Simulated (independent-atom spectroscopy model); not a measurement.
Line intensities are computed for a thin foil, without absorption or detector efficiency. Only a fixed set of main lines is modelled (Kα, Kβ; from Sc Lℓ, Lη, Lα, Lβ1-4,6,15, Lγ1-3; from Gd Mα and Mβ, which are rough), and Siegbahn partners within 80 eV are merged at their weighted mean. Lines under 0.5 % are left out. Conditions: 100 keV beam, spectrum up to 40 keV.

**Question.** Which composition gives this spectrum?

```tsv
energy (keV)	relative intensity
0.525	79.7
0.743	2.1
0.760	0.53
0.851	27.9
0.868	7.7
0.940	1.5
1.522	100.0
1.570	25.8
3.954	1.0
4.465	25.9
4.827	11.4
4.897	4.5
5.157	4.1
5.531	1.9
5.804	1.0
6.545	2.3
7.411	52.8
7.472	26.2
7.580	0.58
8.265	3.5
8.313	4.2
8.402	21.8
8.456	0.55
8.537	5.6
8.757	9.0
9.780	3.9
10.121	2.4
31.817	1.2
32.194	2.2
36.353	0.65
```

In this model the signal per atom, relative to the largest, is 0.319 for the peak at 0.525, 0.559 for the peak at 0.851, 1.00 for the peak at 1.522, 0.517 for the peak at 4.465.

A. Ba₂Yb₂NiO₅
B. BaYb₂NiO₅
C. Ba₂Yb₂NiO₃
D. Ba₂Yb₂NiO₄

**Answer.** B. Assignments: 0.525 O Kα1,2, 0.743 Ni Lℓ, 0.760 Ni Lη, 0.851 Ni Lα1,2, 0.868 Ni Lβ1, 0.940 Ni Lβ3,4, 1.522 Yb Mα1,2, 1.570 Yb Mβ, 3.954 Ba Lℓ, 4.465 Ba Lα1,2, 4.827 Ba Lβ1, 4.897 Ba Lβ3,4, 5.157 Ba Lβ2,15, 5.531 Ba Lγ1, 5.804 Ba Lγ2,3, 6.545 Yb Lℓ, 7.411 Yb Lα1,2, 7.472 Ni Kα1,2, 7.580 Yb Lη, 8.265 Ni Kβ1,3, 8.313 Yb Lβ4, 8.402 Yb Lβ1, 8.456 Yb Lβ6, 8.537 Yb Lβ3, 8.757 Yb Lβ2,15, 9.780 Yb Lγ1, 10.121 Yb Lγ2,3, 31.817 Ba Kα2, 32.194 Ba Kα1, 36.353 Ba Kβ1,3. Intensity over signal per atom gives O 79.7/0.319 ≈ 250, Ni 27.9/0.559 ≈ 50, Yb 100.0/1.00 ≈ 100, Ba 25.9/0.517 ≈ 50, in the ratio 5 : 1 : 2 : 1.
